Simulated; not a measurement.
N started on a Si site next to Si started in the widest void in 4H-SiC, 97 atoms, charge +1

Level of theory: DFT, HSE06, PAW, plane waves (unnamed code).

The input as it was run:

```yaml
crystal:
  lattice:
    - [9.234204, 0.000000, 0.000000]
    - [0.000000, 10.662740, 0.000000]
    - [0.000000, 0.000000, 10.075947]
  atoms:
    - { symbol: Si, position: [0.998102, 0.997533, 0.498537] }
    - { symbol: Si, position: [0.332926, 0.997168, 0.498323] }
    - { symbol: Si, position: [0.165112, 0.243482, 0.496179] }
    - { symbol: Si, position: [0.999470, 0.498246, 0.498683] }
    - { symbol: Si, position: [0.668452, 0.997174, 0.498498] }
    - { symbol: Si, position: [0.502606, 0.241121, 0.494564] }
    - { symbol: Si, position: [0.158217, 0.751603, 0.503787] }
    - { symbol: Si, position: [0.833110, 0.248058, 0.497166] }
    - { symbol: Si, position: [0.663073, 0.497424, 0.498141] }
    - { symbol: Si, position: [0.503705, 0.752470, 0.504476] }
    - { symbol: Si, position: [0.830841, 0.747160, 0.499736] }
    - { symbol: Si, position: [0.998900, 0.162285, 0.246505] }
    - { symbol: Si, position: [0.332978, 0.162482, 0.244981] }
    - { symbol: Si, position: [0.158816, 0.408214, 0.239696] }
    - { symbol: Si, position: [0.998384, 0.663173, 0.250224] }
    - { symbol: Si, position: [0.667232, 0.161699, 0.245979] }
    - { symbol: Si, position: [0.509965, 0.405618, 0.234832] }
    - { symbol: Si, position: [0.333404, 0.661208, 0.251690] }
    - { symbol: Si, position: [0.166187, 0.913995, 0.249758] }
    - { symbol: Si, position: [0.833158, 0.413010, 0.248972] }
    - { symbol: Si, position: [0.666532, 0.663184, 0.249786] }
    - { symbol: Si, position: [0.499673, 0.914317, 0.250157] }
    - { symbol: Si, position: [0.832857, 0.912850, 0.248288] }
    - { symbol: Si, position: [0.165871, 0.082970, 0.746992] }
    - { symbol: Si, position: [0.998621, 0.332933, 0.746795] }
    - { symbol: Si, position: [0.498527, 0.082860, 0.746116] }
    - { symbol: Si, position: [0.331764, 0.337610, 0.741507] }
    - { symbol: Si, position: [0.158976, 0.587656, 0.754833] }
    - { symbol: Si, position: [0.997094, 0.834415, 0.750987] }
    - { symbol: Si, position: [0.832452, 0.083785, 0.748209] }
    - { symbol: Si, position: [0.665681, 0.332908, 0.746527] }
    - { symbol: Si, position: [0.502251, 0.588013, 0.754901] }
    - { symbol: Si, position: [0.332105, 0.833912, 0.750831] }
    - { symbol: Si, position: [0.830736, 0.582569, 0.746831] }
    - { symbol: Si, position: [0.666532, 0.835082, 0.751480] }
    - { symbol: Si, position: [0.999355, 0.998582, 0.998221] }
    - { symbol: Si, position: [0.332664, 0.998049, 0.997636] }
    - { symbol: Si, position: [0.166127, 0.247757, 0.993381] }
    - { symbol: Si, position: [0.997663, 0.497986, 0.997505] }
    - { symbol: Si, position: [0.666129, 0.998463, 0.998023] }
    - { symbol: Si, position: [0.499490, 0.246593, 0.991646] }
    - { symbol: Si, position: [0.333770, 0.498967, 0.997755] }
    - { symbol: Si, position: [0.166228, 0.748569, 0.001890] }
    - { symbol: Si, position: [0.832683, 0.248221, 0.996914] }
    - { symbol: Si, position: [0.668704, 0.498387, 0.996741] }
    - { symbol: Si, position: [0.499307, 0.748862, 0.002056] }
    - { symbol: Si, position: [0.832694, 0.747891, 0.999359] }
    - { symbol: Si, position: [0.340069, 0.469637, 0.435145] }
    - { symbol: N, position: [0.376424, 0.562895, 0.562075] }
    - { symbol: C, position: [0.999638, 0.995925, 0.185436] }
    - { symbol: C, position: [0.332850, 0.995949, 0.185367] }
    - { symbol: C, position: [0.165913, 0.244082, 0.180398] }
    - { symbol: C, position: [0.997527, 0.497408, 0.184288] }
    - { symbol: C, position: [0.666326, 0.995623, 0.185148] }
    - { symbol: C, position: [0.500185, 0.241800, 0.177381] }
    - { symbol: C, position: [0.333922, 0.492730, 0.190902] }
    - { symbol: C, position: [0.167439, 0.745373, 0.191597] }
    - { symbol: C, position: [0.833038, 0.247017, 0.184590] }
    - { symbol: C, position: [0.670070, 0.497692, 0.182617] }
    - { symbol: C, position: [0.498141, 0.746068, 0.191303] }
    - { symbol: C, position: [0.832811, 0.746083, 0.186619] }
    - { symbol: C, position: [0.998318, 0.000085, 0.685879] }
    - { symbol: C, position: [0.331840, 0.999459, 0.685017] }
    - { symbol: C, position: [0.165655, 0.250411, 0.682792] }
    - { symbol: C, position: [0.998834, 0.499851, 0.685475] }
    - { symbol: C, position: [0.666576, 0.000513, 0.685695] }
    - { symbol: C, position: [0.498378, 0.250938, 0.681629] }
    - { symbol: C, position: [0.329440, 0.516225, 0.695341] }
    - { symbol: C, position: [0.162832, 0.752176, 0.689656] }
    - { symbol: C, position: [0.832319, 0.249667, 0.684338] }
    - { symbol: C, position: [0.662516, 0.499289, 0.685591] }
    - { symbol: C, position: [0.500835, 0.753748, 0.690880] }
    - { symbol: C, position: [0.831345, 0.749956, 0.687025] }
    - { symbol: C, position: [0.998559, 0.162981, 0.434580] }
    - { symbol: C, position: [0.332875, 0.163052, 0.433550] }
    - { symbol: C, position: [0.159441, 0.407739, 0.427281] }
    - { symbol: C, position: [0.997824, 0.663857, 0.437861] }
    - { symbol: C, position: [0.669287, 0.161455, 0.434165] }
    - { symbol: C, position: [0.515215, 0.399268, 0.417587] }
    - { symbol: C, position: [0.330143, 0.668700, 0.458768] }
    - { symbol: C, position: [0.165534, 0.914881, 0.437123] }
    - { symbol: C, position: [0.832924, 0.415279, 0.436975] }
    - { symbol: C, position: [0.663490, 0.663637, 0.437376] }
    - { symbol: C, position: [0.500864, 0.916121, 0.437412] }
    - { symbol: C, position: [0.833115, 0.912469, 0.436189] }
    - { symbol: C, position: [0.166263, 0.081153, 0.934453] }
    - { symbol: C, position: [0.999207, 0.331827, 0.934666] }
    - { symbol: C, position: [0.499068, 0.080317, 0.933211] }
    - { symbol: C, position: [0.332828, 0.334063, 0.931530] }
    - { symbol: C, position: [0.164991, 0.582313, 0.941305] }
    - { symbol: C, position: [0.999393, 0.831662, 0.938997] }
    - { symbol: C, position: [0.832768, 0.081763, 0.936141] }
    - { symbol: C, position: [0.666292, 0.331698, 0.934253] }
    - { symbol: C, position: [0.501953, 0.583085, 0.942059] }
    - { symbol: C, position: [0.332364, 0.831013, 0.938837] }
    - { symbol: C, position: [0.833364, 0.582157, 0.934283] }
    - { symbol: C, position: [0.666220, 0.831785, 0.939313] }
  symmetry: { detect: false }
kpoints:
  mp_grid: { grid: [1, 1, 1], shift: [0.25, 0.25, 0.25] }
hamiltonian:
  xc: hse06
total_charge: 1
scf:
  occupations: { method: fermi_dirac, width: 0.01 }
output:
  forces: true
  eigenvalues: true
  populations: true
  charged_corrections: { epsilon: 9.7 }
  eigenstates: { kpoints: [[0.25, 0.25, 0.25]], e_range: [-6.0, 6.0], localisation: true }
```

Command:

```sh
dft run in.yaml --threads 2 --pin off --max-ram 20900MiB --runs-dir r --events-out ev --progress --plain --backend cuda --devices 0, --max-vram 18GiB
```

Output (machine lines and repeated set-up lines are left out; […] marks rows cut from tables):

```
Pseudopotentials: kind: paw
Functional definition: HSE06
  parameter a = 0.25
  parameter omega = 0.11/bohr
  exchange = pbe_x - a*pbe_x_sr(omega) + a*exact_x_sr(omega)
  correlation = pbe_c
Crystal: 97 atoms, lattice volume = 992.097 Å³
Basis set: ecut = 420 eV, 19405 PW (Γ), exchange–correlation on 128×144×144 points (8 copies of the dense FFT grid, shifted against one another)
Bands: 291, of which v1, the nominal top of the filled ones, is band 194 counted from 1 (193 counted from 0)
Symmetry: 1 space group operations
k-points: 1
Non-local potential: Si, projectors of the file, l = 0: 2, l = 1: 2, l = 2: 2
Non-local potential: N, projectors of the file, l = 0: 2, l = 1: 2, l = 2: 1
Non-local potential: C, projectors of the file, l = 0: 2, l = 1: 2, l = 2: 1
PAW form: soft (Blöchl's): semilocal exchange-correlation on the pseudo side does not see the compensation charge
PAW frozen core: Si, regenerated for the run's functional, and the local potential with it (the file was generated under x = pbe(κ = 0.804, μ = 0.2195149727645171), c = pbe(β = 0.06672455060314922))
PAW frozen core: N, regenerated for the run's functional, and the local potential with it (the file was generated under x = pbe(κ = 0.804, μ = 0.2195149727645171), c = pbe(β = 0.06672455060314922))
PAW frozen core: C, regenerated for the run's functional, and the local potential with it (the file was generated under x = pbe(κ = 0.804, μ = 0.2195149727645171), c = pbe(β = 0.06672455060314922))
PAW one-centre angular grid: Si, 110 points (default); XC on 64 Gauss nodes
PAW one-centre angular grid: N, 110 points (default); XC on 64 Gauss nodes
PAW one-centre angular grid: C, 110 points (default); XC on 64 Gauss nodes
Initial density: superposition of atomic densities (neutral atoms scaled as one to the charged cell's electrons: chi_scale 0, normalization atom), corrected by the library's trained network
Initial wavefunctions: pseudopotential atomic-orbital guess
Functional: x = pbe(κ = 0.804, μ = 0.2195149727645171), c = pbe(β = 0.06672455060314922), warm-up for x = pbe(κ = 0.804, μ = 0.2195149727645171) + 0.25 (exact − pbe) at short range (hse, ω = 0.20786987370883472 Å⁻¹), c = pbe(β = 0.06672455060314922); HSE06 as pw.x's `hse` composes it (authors' and Libxc's form: `xc: wpbeh`)
SCF iter   1: F=—  HF=-42972.424190 eV  |F-HF|=—  |Δ(HF+E_count)|=         —  Δρ=3.33e-3  dr2=1.69e-1  ethr=1.77e-3  ⟨swp⟩=13.0  Hψ=1686  notcnv=0
preconditioner: auto → none  [insulator: Δε(μ)=2.502 eV  Ē_g=11.970 eV  σ=0.010 eV  W_gap=1.00  n_scr=218 (ndim 8)  ℏωp=23.2 eV  f_vac=0.000  D(μ)=0.00/eV (n_scr^D=0)]
iter 2 solved again at ethr=3.49e-6 eV; its pass at ethr=4.35e-5 eV (dr2=1.35e-2 eV) is discarded
SCF iter   2: F=—  HF=-42972.401569 eV  |F-HF|=—  |Δ(HF+E_count)|=   2.26e-2  Δρ=1.44e-3  dr2=1.35e-2  ethr=3.49e-6  ⟨swp⟩=6.0  Hψ=1662  notcnv=0  defer=32
SCF iter   3: F=—  HF=-42972.402213 eV  |F-HF|=—  |Δ(HF+E_count)|=   6.43e-4  Δρ=5.24e-4  dr2=1.98e-3  ethr=3.49e-6  ⟨swp⟩=7.0  Hψ=755  notcnv=0  defer=8
SCF iter   4: F=-42972.402767 eV  HF=-42972.402727 eV  |F-HF|=3.94e-5  |Δ(HF+E_count)|=   5.15e-4  Δρ=1.38e-4  dr2=1.06e-4  ethr=5.10e-7  ⟨swp⟩=7.0  Hψ=617  notcnv=0  defer=8
SCF 1 stopped early in 4 iterations: F = -42972.402767 eV  dr2 = 1.06e-4
  greatest PAW one-centre occupation: 0.793 electrons in one spin orbital (limit 2), on the N atom at site 48 (counted from 0), in its partial waves of l = 0
Initial density: handed on by an earlier stage of this run
Initial wavefunctions: those handed on with the density
Functional: x = pbe(κ = 0.804, μ = 0.2195149727645171) + 0.25 (exact − pbe) at short range (hse, ω = 0.20786987370883472 Å⁻¹), c = pbe(β = 0.06672455060314922); HSE06 as pw.x's `hse` composes it (authors' and Libxc's form: `xc: wpbeh`)
Exchange kernel: α = 0.2500, screened, ω = 0.2079 Å⁻¹, Wigner–Seitz truncation, v(0) = 902.1759 eV·Å³, q-mesh 1×1×1, nearest image of the exchange supercell L = 9.23 Å, pair-density grid 45×54×48, without the augmentation charges, whose exchange is taken in its separable form (sized by the pseudopotential files, 64×72×72 at the most)
Frozen-core exchange: fock
SCF iter   1: F=—  HF=-43002.835745 eV  |F-HF|=—  |Δ(HF+E_count)|=         —  Δρ=5.74e-3  dr2=1.99e-1  ethr=2.72e-7  ⟨swp⟩=13.0  Hψ=1884  notcnv=0
preconditioner: auto → none  [insulator: Δε(μ)=3.434 eV  Ē_g=13.748 eV  σ=0.010 eV  W_gap=1.00  n_scr=218 (ndim 8)  ℏωp=23.2 eV  f_vac=0.000  D(μ)=0.00/eV (n_scr^D=0)]
SCF iter   2: F=—  HF=-43002.762666 eV  |F-HF|=—  |Δ(HF+E_count)|=   7.31e-2  Δρ=2.68e-3  dr2=4.89e-2  ethr=2.72e-7  ⟨swp⟩=5.0  Hψ=1230  notcnv=0
SCF iter   3: F=—  HF=-43002.883249 eV  |F-HF|=—  |Δ(HF+E_count)|=   1.21e-1  Δρ=1.31e-3  dr2=5.48e-2  ethr=2.72e-7  ⟨swp⟩=6.0  Hψ=1297  notcnv=0
SCF iter   4: F=—  HF=-43002.886227 eV  |F-HF|=—  |Δ(HF+E_count)|=   2.98e-3  Δρ=1.08e-3  dr2=7.29e-2  ethr=2.72e-7  ⟨swp⟩=6.0  Hψ=1312  notcnv=0
[…]
SCF iter   6: F=—  HF=-43002.869619 eV  |F-HF|=—  |Δ(HF+E_count)|=   2.48e-3  Δρ=1.03e-4  dr2=7.59e-4  ethr=2.72e-7  ⟨swp⟩=4.0  Hψ=871  notcnv=0
SCF iter   7: F=—  HF=-43002.871124 eV  |F-HF|=—  |Δ(HF+E_count)|=   1.50e-3  Δρ=1.07e-4  dr2=1.34e-4  ethr=1.50e-7  ⟨swp⟩=7.0  Hψ=763  notcnv=0  defer=1
SCF iter   8: F=-43002.871083 eV  HF=-43002.871087 eV  |F-HF|=4.01e-6  |Δ(HF+E_count)|=   3.73e-5  Δρ=1.87e-5  dr2=1.85e-5  ethr=3.10e-8  ⟨swp⟩=3.0  Hψ=501  notcnv=0
SCF 2 stopped early in 8 iterations: F = -43002.871083 eV  dr2 = 1.85e-5
  Residual-converged pass: ⟨swp⟩=4.0  Hψ=827  notcnv=0  max |occ|·‖R‖ = 5.0e-6 eV (tolerance 6.7e-6 eV)  dr2=1.78e-5  dr2_onsite=5.35e-8  max |Δocc| = 0.0e0
  greatest PAW one-centre occupation: 0.794 electrons in one spin orbital (limit 2), on the N atom at site 48 (counted from 0), in its partial waves of l = 0
hybrid outer 1: dexx = +1.330e-1 eV, tail = 5.03e-5 eV
SCF iter   1: F=—  HF=-43002.870428 eV  |F-HF|=—  |Δ(HF+E_count)|=         —  Δρ=2.27e-5  dr2=1.40e-5  ethr=6.48e-8  ⟨swp⟩=15.0  Hψ=922  notcnv=0
preconditioner: auto → none  [insulator: Δε(μ)=3.437 eV  Ē_g=13.756 eV  σ=0.010 eV  W_gap=1.00  n_scr=218 (ndim 8)  ℏωp=23.2 eV  f_vac=0.000  D(μ)=0.00/eV (n_scr^D=0)]
SCF iter   2: F=—  HF=-43002.870425 eV  |F-HF|=—  |Δ(HF+E_count)|=   2.74e-6  Δρ=5.58e-6  dr2=3.90e-7  ethr=3.44e-9  ⟨swp⟩=3.0  Hψ=546  notcnv=0
SCF iter   3: F=—  HF=-43002.870426 eV  |F-HF|=—  |Δ(HF+E_count)|=   6.35e-7  Δρ=5.21e-6  dr2=2.85e-7  ethr=7.79e-11  ⟨swp⟩=9.0  Hψ=957  notcnv=0  defer=2
SCF iter   4: F=—  HF=-43002.870426 eV  |F-HF|=—  |Δ(HF+E_count)|=   6.17e-8  Δρ=1.36e-6  dr2=2.53e-8  ethr=7.08e-11  ⟨swp⟩=3.0  Hψ=532  notcnv=0
SCF iter   5: F=-43002.870426 eV  HF=-43002.870426 eV  |F-HF|=6.53e-9  |Δ(HF+E_count)|=  6.91e-10  Δρ=6.41e-7  dr2=1.02e-8  ethr=3.86e-12  ⟨swp⟩=4.0  Hψ=640  notcnv=0
SCF 3 converged in 5 iterations: F = -43002.870426 eV  dr2 = 1.02e-8
  Residual-converged pass: ⟨swp⟩=2.0  Hψ=485  notcnv=0  max |occ|·‖R‖ = 2.3e-6 eV (tolerance 3.1e-6 eV)  dr2=1.03e-8  dr2_onsite=9.56e-11  max |Δocc| = 0.0e0
hybrid outer 2: dexx = +6.881e-7 eV, tail = 2.14e-8 eV, Δε = 1.56e-3 eV (about 4.59e-5 eV left of the loop's levels), ΔF = 6.48e-3 eV/Å (tail 6.54e-4)
NSCF: frozen V_eff on 1 k-points
hybrid SCF converged: 2 outer / 13 inner (+4 warm-up), last move |dexx| = 6.88e-7 eV, tail = 2.14e-8 eV
Stability not checked: this state was not tested for a lower state beside it, because the functional holds exact exchange (a hybrid, or Hartree-Fock), whose exchange loop this test does not read (fock_operator; see scf.lower_state_search)
Free energy (F): -43002.870426 eV
Harris-Foulkes:  -43002.870426 eV  (|F-HF|=6.53e-9)
Internal energy: -43002.870426 eV  (E = F + TS)
E sigma→0 (E₀):  -43002.870426 eV
Fermi energy:    10.645144 eV
--- Per-component energies (eV) ---
  E_band       = 933.970348
  E_kinetic    = 6645.399249
  E_local      = -5278.976648  (includes V_loc(G=0)·N_el)
  E_nonlocal   = 2472.074461
  E_hartree    = 1670.446231
  E_xc         = -4158.611269
  E_vxc        = -4296.177875  (∫ρ·V_xc dr)
  E_exx        = -742.163395  (= α·E_x^exact, valence–valence)
  E_paw        = -29746.400837  (= ΣΔE_a)
  E_vpaw       = -464.914720  (= ΣTr[D̂ρ^β])
  E_aug_tail   = 0.000711  (compensation charges beyond the density's cutoff)
  E_ewald      = -13860.952729
  E_core_change = -3.686206  (= ΣΔE_core)
  E_smearing   = -0.000000  (= −TS)
  E_closure    = 0.000006  (closes the sum)
  E_deformation_potential = 18.203490  (in the stress; not in F)
  Σ components = -43002.870426   (vs F -43002.870426, Δ=7.28e-12)
--- Forces (eV/Å), atoms counted from 1 ---
  atom   1  Si     0.00188747     0.00922390    -0.01880879
  atom   2  Si    -0.00146809     0.00955591    -0.01582145
  atom   3  Si    -0.04367221    -0.01097126    -0.02340479
  atom   4  Si    -0.03206635     0.00254409    -0.01314589
  atom   5  Si    -0.00020337     0.02043319    -0.02327945
  atom   6  Si     0.05057633     0.00848349    -0.05013006
  atom   7  Si     0.00947056    -0.00224636     0.03508336
  atom   8  Si    -0.00305656    -0.01327102    -0.01102677
  atom   9  Si     0.00150544    -0.00199137    -0.03118077
  atom  10  Si    -0.04731942    -0.04476620     0.01079585
  atom  11  Si     0.00795911     0.00862815    -0.01406603
  atom  12  Si    -0.00909605    -0.01789944    -0.00395858
  atom  13  Si     0.00138490    -0.02546517    -0.01895436
  atom  14  Si    -0.02305718    -0.02414556     0.01247366
  atom  15  Si    -0.00121676     0.01047327    -0.01052446
  atom  16  Si     0.01347942    -0.01588706    -0.00303248
  atom  17  Si     0.04298729    -0.03315999     0.04812876
  atom  18  Si     0.02105193     0.02326034    -0.12061886
  atom  19  Si    -0.00052931    -0.00424152    -0.00012814
  atom  20  Si    -0.00857728     0.00798565    -0.01622262
  atom  21  Si    -0.00743510     0.00668741    -0.01220780
  atom  22  Si     0.00390284    -0.00883919    -0.00197420
  atom  23  Si    -0.00123709    -0.00244168    -0.00433851
  atom  24  Si     0.00112437    -0.02044488     0.00874629
  atom  25  Si    -0.01077533     0.00362350     0.00919142
  atom  26  Si     0.00029632    -0.02143280     0.01307098
  atom  27  Si     0.01126903    -0.03456973     0.04494802
  atom  28  Si     0.06693808     0.02528655    -0.04404986
  atom  29  Si     0.02635753    -0.00881719    -0.00535067
  atom  30  Si    -0.00109356    -0.01063087    -0.00356179
  atom  31  Si     0.00371124     0.00724640     0.00965418
  atom  32  Si    -0.09467129    -0.00965122    -0.05058842
  atom  33  Si     0.00692352    -0.00418690     0.00266451
  atom  34  Si     0.01198593     0.00488237     0.01484325
  atom  35  Si    -0.02403226    -0.01346279    -0.00427094
  atom  36  Si    -0.00463651    -0.02077207    -0.00996507
  atom  37  Si     0.00025871    -0.01420819    -0.01004574
  atom  38  Si    -0.00508125    -0.01877354     0.00350462
  atom  39  Si     0.00288486     0.01453625    -0.00645308
  atom  40  Si     0.00449293    -0.01864755    -0.00972027
  atom  41  Si     0.00689442    -0.01577888     0.01343172
  atom  42  Si     0.00046795    -0.01139984    -0.04076268
  atom  43  Si    -0.00243031    -0.01128134    -0.03268606
  atom  44  Si    -0.00023159    -0.01335373    -0.00873671
  atom  45  Si     0.00152750     0.01898732    -0.00932363
  atom  46  Si     0.00689380    -0.01493593    -0.03468033
  atom  47  Si     0.00159908     0.00413670    -0.01805666
  atom  48  Si     0.11025609     0.19828588     0.41695871
  atom  49  N     -0.16692845    -0.20573784    -0.46467884
  atom  50  C     -0.00238675     0.01693631     0.00893980
  atom  51  C     -0.00501587     0.02731712     0.01019687
  atom  52  C     -0.00895242     0.05144171     0.00917072
  atom  53  C      0.02601576    -0.02743322     0.00125159
  atom  54  C      0.00345332     0.02124014     0.00713257
  atom  55  C      0.00672368     0.06640232     0.00975896
  atom  56  C      0.01065780     0.01570172     0.02351507
  atom  57  C      0.00208186     0.00456177     0.02139892
  atom  58  C     -0.00320635    -0.00291121     0.00614579
  atom  59  C     -0.03363555    -0.03622910     0.00218383
  atom  60  C     -0.00203261    -0.00412279     0.01366859
  atom  61  C      0.00019398     0.00360527     0.01538513
  atom  62  C     -0.00461072    -0.00191791     0.00613597
  atom  63  C      0.00642433     0.00680162     0.01331601
  atom  64  C      0.00882560     0.02037258    -0.00659864
  atom  65  C      0.00000094    -0.00420672     0.01269494
  atom  66  C      0.00561761    -0.00251452     0.00800899
  atom  67  C      0.00594315     0.01004187    -0.00759961
  atom  68  C      0.03698284     0.04752438     0.12008373
  atom  69  C     -0.03495507    -0.00289256     0.01102444
  atom  70  C      0.00261462    -0.00023894     0.00858035
  atom  71  C      0.02189157    -0.01021162     0.00624636
  atom  72  C      0.02381080     0.01570091     0.01389500
  atom  73  C      0.00267826    -0.00497006     0.00596318
  atom  74  C      0.02084981    -0.00161082     0.01395673
  atom  75  C      0.00428249    -0.01316148     0.00895842
  atom  76  C      0.13064025     0.01395957    -0.04343381
  atom  77  C      0.01006287     0.00116309     0.00411066
  atom  78  C     -0.03168382    -0.01870257     0.02217979
  atom  79  C     -0.16815168     0.04177301    -0.02759601
  atom  80  C      0.06034240    -0.03881846     0.08086711
  atom  81  C     -0.01182012    -0.01778885     0.01526744
  atom  82  C      0.02220647    -0.00350336     0.00098061
  atom  83  C      0.01286369     0.00431305     0.00235458
  atom  84  C     -0.00496256    -0.01520727     0.01184867
  atom  85  C     -0.00522790     0.00349066     0.01368449
  atom  86  C      0.00193152     0.02536664     0.01049607
  atom  87  C      0.00276231     0.00389483    -0.00280809
  atom  88  C     -0.00047149     0.02633984     0.00345396
  atom  89  C     -0.00279417     0.01392102     0.01083537
  atom  90  C     -0.01191870     0.00263588    -0.01630235
  atom  91  C     -0.01014854     0.01269930     0.01513965
  atom  92  C     -0.00215228     0.01338532     0.00833615
  atom  93  C     -0.00514998    -0.00069140    -0.00458890
  atom  94  C     -0.00114990     0.00435803     0.01211059
  atom  95  C      0.00204466     0.01569921     0.01552339
  atom  96  C     -0.01459283    -0.00712474     0.01955847
  atom  97  C      0.00361315     0.01278704     0.00676903
  max |Σ_I F_I| component: 2.32e-4 eV/Å
--- Charged-cell corrections in eV (Makov–Payne, q = +1.000 e, ε = 9.700) ---
  F (periodic)     = -43002.870426  (uncorrected; the corrections below are reported, never added to it)
  E_corr1          = +0.210028  (monopole, q²α_M/2εL)
  F Makov-Payne    = -43002.660398  (F + E_corr1; no measured alignment; for a localised charge, not one spread in a band: unchecked)
--- Band table (eV) ---
  k-point 0: bands = ["-10.9337", "-7.7375", "-7.2174", "-7.1398", "-6.9454", "-6.5857", "-6.4534", "-6.4069", "-6.0711", "-5.9740", "-5.7492", "-5.6159", "-5.5307", "-5.4217", "-5.3043", "-5.2009", "-5.0983", "-4.9318", "-4.8973", "-4.7459", "-4.6758", "-4.5465", "-4.4948", "-4.3371", "-4.2385", "-4.1517", "-4.0828", "-3.9905", "-3.9472", "-3.8812", "-3.8231", "-3.7842", "-3.6552", "-3.6002", "-3 …
--- Löwdin populations: 97 sites ---
  site symbol       q [e]
     0     Si      2.8890
     1     Si      2.8869
[…]
    95      C      5.0188
    96      C      5.0140
  spilling = 0.010412 (of n_electrons = 388.000000)
```

Total energies depend on the potentials used, so only differences within one code and one set of settings carry meaning.

The atoms are those of an earlier PBEsol relaxation. One k point and one spin start were run, so the state needn't be the lowest, and an added charge can sit in a band of the host.

Time: 67 s of wall time on one NVIDIA H100 with 2 processor threads, on a host shared with other runs; peak host memory 3.1 GiB.
